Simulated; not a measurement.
According to DFT-PBEsol with PAW potentials, Ca₄Sb₂O in the tetragonal phase (I4/mmm; Ca on 4e, Ca on 4c, Sb on 4e, O on 2b) relaxes to a = 4.640 Å, c = 16.124 Å. Its formation energy from the elements is -162 kJ/mol of atoms, with no fitted shifts.

It is gapped at this level: 0.81 eV (indirect). The valence maximum lies at Γ and the conduction minimum at M. The screened hybrid HSE06 puts the gap at 1.51 eV. Gap from PBEsol with spin–orbit coupling: 0.63 eV. The electron mass is 0.15, 0.15, 1.1 mₑ (principal values).

The bulk modulus is 53.3 GPa. The relaxed-ion elastic constants in GPa are C11 = 111, C12 = 26.3, C13 = 28.3, C33 = 94.9, C44 = 28.6, C66 = 44.5. The elastic constants imply a Debye temperature near 335 K. Perturbation theory gives ε∞ = 9.63 (xx = yy), 8.51 (zz). Born charges are Ca +2.26 to +2.40, Sb -3.04, O -3.23 e. Bader charges are Ca +1.32 to +1.36, Sb -1.93, O -1.49 e.

The first step of the workflow began from a Materials Project structure, measured or hypothetical; the Crystallography Open Database files this formula in space group No. 139, but the cells were not matched. Its standing as an ambient phase is unchecked. The PBEsol relaxation kept the symmetry of its start; its stability against distortions is not shown here. The references are the lowest solids computed at this level, not always the standard phases (solids in place of the gases). Scalar-relativistic: spin–orbit coupling is off unless named, which matters more the heavier the elements.

Potentials: the later of the program's two PAW sets.
